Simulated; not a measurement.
ZnO in space group P4_2/mnm (No. 136; Zn on 4g, O on 4f) at seven volumes, DFT-PBEsol with PAW potentials, shape and atoms relaxed at each. One row is withheld.

| V (Å³/atom) | P (GPa) | gap on the k-mesh (eV) |
|---|---|---|
| 11.213 | 12.91 | 1.00 |
| 11.582 | 8.61 | 0.84 |
| 11.952 | ? | ? |
| 12.321 | 0.00 | 0.70 |
| 12.691 | -3.63 | 0.66 |
| 13.061 | -6.78 | 0.62 |
| 13.430 | -9.48 | 0.59 |

### Question
Fit the shown pressures and predict the withheld one.

### Answer
P = (3/2)B₀(x^(7/2) − x^(5/2))[1 + (3/4)(B′ − 4)(x − 1)] with x = (V₀/V)^(2/3). Least squares on the six rows gives V₀ = 12.327 Å³/atom, B₀ = 124 GPa, B′ = 2.32. At V = 11.952, x = 1.0208 and P = 3.97 GPa. The run itself gave 4.13 GPa.

### Question
Do the same for the gap.

### Answer
A parabola in y = ln(V/V₀) gives E_g = 0.70 + (-2.0)y + (10)y² eV; at y = -0.0309 that is 0.77 eV. The run gave 0.76 eV.

The workflow started from a Materials Project entry (that database holds measured and hypothetical structures alike); the Crystallography Open Database copy checked does not list it. It is not the phase usual at ambient conditions (space group No. 186). Symmetry was held in the PBEsol relaxation; its stability against distortions is not shown here.

Potentials: the later of the program's two PAW sets.
